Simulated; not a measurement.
## Te2As3 and its competing phases

Level of theory: DFT PBE, scalar-relativistic, plane waves, PAW. Settings: cutoff 420 eV, Γ-centred meshes spaced at most about 0.3 Å⁻¹, and about 0.25 Å⁻¹ or finer for metals (2π included), Gaussian smearing. No spin polarisation.

Energies over the elements count from the elements' standard structures at the same level, with no fitted energy shifts.

Temperature and zero-point effects are left out. Weakly bound directions are ill-defined at this level, which has no dispersion term (Te2As3 P4mm, Te3As2 C2/m). Spin–orbit coupling, which can matter for Te, is left out. In Te2As3 P4mm an odd number of electrons in the primitive cell allows no gap without spin; a larger cell or a magnetic state could open one. The reference forms of As and Te are held partly by dispersion forces, which this level lacks.

The competitors are the elements and 3 reference phases of this chemical system (from databases or known types: Te3As2, TeAs, TeAs2), relaxed at the same level; other known phases may be missing.

The candidate was reached from: Cu3Te2 type (P4mm).

```yaml
crystal:
  lattice:
    - [4.12892, 0.00000, 0.00000]
    - [0.00000, 4.12892, 0.00000]
    - [0.00000, 0.00000, 8.39148]
  atoms:
    - { symbol: Te, position: [0.00000, 0.00000, 0.62724] }
    - { symbol: Te, position: [0.50000, 0.50000, 0.52648] }
    - { symbol: As, position: [0.50000, 0.00000, 0.97446] }
    - { symbol: As, position: [0.00000, 0.50000, 0.97446] }
    - { symbol: As, position: [0.00000, 0.00000, 0.16736] }
```

Q: Into what would it decompose?

A: Its formation energy is 0.254 eV/atom. The lowest competing mixture at this composition is this:

```csv
phase,space group,source,share of atoms,ΔE_f (eV/atom)
As,-,element,0.3333,-0.0010
Te3As2,C2/m (No. 12),COD,0.6667,-0.016
```

The lowest database cell of As (-0.0010) lies slightly below the reference, hence the non-zero entry.

The mixture lies at -0.011 eV/atom, and the candidate lies 0.27 eV/atom above it. The candidate matches no cell in the subsets of the Crystallography Open Database and the Materials Project at hand. A phase this far over the hull is unlikely to be made.
